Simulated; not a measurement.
CdTe (rock salt, Fm-3m), plane-wave PAW PBEsol, all energies at zero smearing, with the estimated change up to a 700 eV cutoff added, with one set of potentials and settings (totals compare only within such a set). Cell of 2 atoms (1 Te, 1 Cd): -15086.106 eV.

```
element                reference phase  E (eV/atom)
-------  -----------------------------  -----------
Te         P3_121, 3 atoms in the cell   -6901.5142
Cd       P6_3/mmc, 2 atoms in the cell   -8184.0667
```

Formation energy per atom, worked out: (-15086.106 − 1×(-6901.5142) − 1×(-8184.0667))/2 = -0.262 eV/atom (-25 kJ per mol of atoms), at 0 K, without zero-point energy or fitted corrections.

This is a known high-pressure phase of the composition, computed here at zero pressure and temperature. Symmetry was held in the PBEsol relaxation; of distortions, only those at the zone centre were tested. The references are the lowest solids computed at this level, not always the standard phases. Scalar-relativistic: spin–orbit coupling is off unless named, which matters more the heavier the elements.

Potentials: the later of the program's two PAW sets.
